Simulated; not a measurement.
Mg2Si (antifluorite type, space group Fm-3m)

```xyz
3
Lattice="0.0000 3.1689 3.1689 3.1689 0.0000 3.1689 3.1689 3.1689 0.0000" Properties=species:S:1:pos:R:3 pbc="T T T"
Si     0.0000     0.0000     0.0000
Mg     1.5845     1.5845     1.5845
Mg     4.7534     4.7534     4.7534
```

In this cell atom 1 (Si, nearest neighbour Mg at 2.744 Å; its periodic images, 4.5 Å or more away, move with it) is moved by s towards the nearest neighbour, unit vector (-0.577, 0.577, 0.577); all other atoms and the cell stay fixed.

Level of theory: r2SCAN (plane waves to 500 eV, PAW, scalar-relativistic). k mesh 7×7×7 (Γ-centred), Fermi-Dirac smearing 0.05 eV. Energies are smeared free energies. Compression counts positive. F∥ is the force on the atom along that direction. Mg2Si was relaxed with its symmetry unable to fall. ΔE is measured from the undisplaced structure.

```
s (Å)   F∥ (eV/Å)  ΔE (meV/cell)  P (GPa)
------  ---------  -------------  -------
-0.270      1.621          205.7     1.49
-0.216      1.240              ?        ?
-0.162      0.898           71.1     0.53
-0.108      0.584           31.2        ?
-0.054      0.287            7.7     0.06
0.000       0.000            0.0     0.00
0.054      -0.287            7.7     0.06
0.108      -0.584           31.2        ?
0.162      -0.898           71.1     0.53
0.216      -1.240              ?        ?
0.270      -1.621          205.7     1.49
```

Q: Fill in the missing entries.

A: 
- -0.216, ΔE (meV/cell): 128.7
- -0.216, P (GPa): 0.94
- -0.108, P (GPa): 0.23
- 0.108, P (GPa): 0.23
- 0.216, ΔE (meV/cell): 128.7
- 0.216, P (GPa): 0.94

(For displaced atoms, the force is minus the slope of the energy, and its curvature is a force constant, which sets phonon frequencies.)
